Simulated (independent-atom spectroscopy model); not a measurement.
Simulated for a thin foil from relativistic binary-encounter-Bethe cross sections with tabulated yields, Coster-Kronig feeding and branching; no absorption or detector response. Only a fixed set of main lines is modelled (Kα, Kβ; from Sc Lℓ, Lη, Lα, Lβ1-4,6,15, Lγ1-3; from Gd Mα and Mβ, which are rough), and Siegbahn partners within 80 eV are merged at their weighted mean. Lines under 0.5 % are left out. Conditions: 120 keV beam, spectrum up to 10 keV.

Q: Which composition gives this spectrum?

| energy (keV) | relative intensity |
| --- | --- |
| 1.239 | 69.0 |
| 1.272 | 26.8 |
| 3.188 | 2.6 |
| 3.437 | 0.86 |
| 3.604 | 69.4 |
| 3.844 | 30.3 |
| 3.915 | 11.6 |
| 3.980 | 0.54 |
| 4.101 | 8.8 |
| 4.349 | 3.9 |
| 4.600 | 2.4 |
| 5.546 | 4.2 |
| 6.269 | 100.0 |
| 6.284 | 1.2 |
| 6.940 | 8.5 |
| 6.977 | 44.0 |
| 7.097 | 12.0 |
| 7.116 | 0.98 |
| 7.367 | 16.9 |
| 8.105 | 7.7 |
| 8.413 | 5.0 |

In this model the signal per atom, relative to the largest, is 0.864 for the peak at 6.269, 1.00 for the peak at 3.604.

A. Tb₅Sb₃
B. Tb₂Sb₅
C. TbSb
D. TbSb₂

A: A. Assignments: 1.239 Tb Mα1,2, 1.272 Tb Mβ, 3.188 Sb Lℓ, 3.437 Sb Lη, 3.604 Sb Lα1,2, 3.844 Sb Lβ1, 3.915 Sb Lβ3,4, 3.980 Sb Lβ6, 4.101 Sb Lβ2,15, 4.349 Sb Lγ1, 4.600 Sb Lγ2,3, 5.546 Tb Lℓ, 6.269 Tb Lα1,2, 6.284 Tb Lη, 6.940 Tb Lβ4, 6.977 Tb Lβ1, 7.097 Tb Lβ3, 7.116 Tb Lβ6, 7.367 Tb Lβ2,15, 8.105 Tb Lγ1, 8.413 Tb Lγ2,3. Intensity over signal per atom gives Tb 100.0/0.864 ≈ 120, Sb 69.4/1.00 ≈ 69, in the ratio 5 : 3.
